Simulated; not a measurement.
## Pressure against volume in TaH₄

It was reached by relaxing an invented guess, and it needn't be the stable form of this composition.

These are results of DFT PBE, scalar-relativistic, plane waves, PAW, not measurements. Plane waves to 420 eV, a 10×10×10 mesh through Γ for the 10-atom cell and 0.10 eV Gaussian smearing; no spin polarisation.

Space group Immm (No. 71). a = 3.425 Å, b = 5.817 Å, c = 6.556 Å, α = 90.00°, β = 90.00°, γ = 90.00°
```json
{"atom": "Ta", "site": "4i", "symmetry": "mm2", "x": "0.0000", "y": "0.0000", "z": "0.7556"}
{"atom": "H", "site": "4g", "symmetry": "m2m", "x": "0.5000", "y": "0.6639", "z": "0.5000"}
{"atom": "H", "site": "8l", "symmetry": "m..", "x": "0.5000", "y": "0.1680", "z": "0.2005"}
{"atom": "H", "site": "4f", "symmetry": "2mm", "x": "0.7425", "y": "0.0000", "z": "0.5000"}
```

The cell was set to several volumes, with shape and atoms relaxed at each where symmetry leaves them free. Pressure is positive in compression, and energies count from the lowest row. No row has a gap on its mesh.

```tsv
row	V (Å³/atom)	P (GPa)	ΔE (meV/atom)
1	5.748	20.88	46.4
2	5.944	?	?
3	6.140	9.03	10.5
4	6.336	4.21	2.5
5	6.531	-0.01	0.0
6	6.727	-3.75	2.4
7	6.923	-6.98	9.0
8	7.185	-10.65	23.4
```

**Question.** Find B = −V·ΔP/ΔV from rows 4 and 6 and from rows 1 and 3, and from the two its slope B′ and its value B0 at zero pressure.

**Answer.** Rows 4 and 6 give −(6.336 + 6.727)/2 × (-3.75 − (4.21))/(6.727 − 6.336) = 133.0 GPa at a mean pressure of 0.23 GPa. Rows 1 and 3 give −(5.748 + 6.140)/2 × (9.03 − (20.88))/(6.140 − 5.748) = 179.7 GPa at a mean pressure of 14.95 GPa. So B′ = (179.7 − 133.0)/(14.95 − (0.23)) = 3.17 and B0 = 133.0 − 3.17 × (0.23) = 132.3 GPa. A third-order Birch–Murnaghan fit to all the energies gives B0 = 131.8 GPa and B′ = 3.4.

**Question.** Estimate the pressure and energy of row 2.

**Answer.** From row 5, V0 = 6.531 × (1 + (-0.01)/132.3) = 6.531 Å³/atom. Murnaghan's form P = (B0/B′)·[(V0/V)^B′ − 1] gives (132.3/3.17) × [(6.531/5.944)^3.17 − 1] = 14.52 GPa; the computed pressure is 14.53 GPa, so the estimate is off by -0.01 GPa. The work of compression from row 3, with the mean of the two pressures, gives ΔE = 10.5 + (14.52 + 9.03)/2 × (6.140 − 5.944)/160.2 × 1000 = 24.9 meV/atom (1 eV/Å³ = 160.2 GPa); the computed value is 24.8 meV/atom.

Spin–orbit coupling, which can matter for Ta, is left out. All volumes keep the k mesh of the relaxed cell. A later test with randomly moved atoms came back to the same energy, though modes that don't fit the test's cell weren't probed.

Timing: 9 of the runs behind this (inputs of 10 atoms; 1 unconverged or failed) lasted 15 to 41 s of wall time each (median 37 s), on one thread of AMD EPYC 9R45 (Zen 5). Of these: PBE fixed-volume relaxation (7 runs), 33 to 41 s each; PBE cell relaxation, 40 s. Launch command: `dft run input.yaml --threads 1 --pin off --max-ram 2560MiB --backend cpu --events-out ev --progress --plain --runs-dir out`. The times give a sense of scale, and aren't a controlled comparison. The hosts were shared with other jobs. The program was a development build.
